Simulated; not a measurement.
Here is the system:

GaAs:
```
CELL_PARAMETERS angstrom
      0.00000     2.82963     2.82963
      2.82963     0.00000     2.82963
      2.82963     2.82963     0.00000
ATOMIC_POSITIONS crystal
  Ga 0.00000 0.00000 0.00000
  As 0.75000 0.75000 0.75000
```

This is the PBEsol-relaxed structure. Tensor components refer to the Cartesian frame of this cell.

Task: All from DFT-PBEsol with PAW potentials, unless another level is named. Give the Young's modulus.

Result: 108 GPa.

Task: Next, the piezoelectric stress constants (proper, relaxed ions, C/m²)?

Result: e14 = e25 = e36 = 0.25.

Task: Next, the elastic constants (relaxed ions, GPa)?

Result: C11 = 110, C12 = 49.2, C44 = 55.0.

Space group F-43m (zinc blende). Symmetry was held in the PBEsol relaxation.

Potentials: the earlier of the program's two PAW sets. The files were generated under PBE; for other functionals the program regenerates the frozen cores, and for LDA and PBEsol the local potential too.
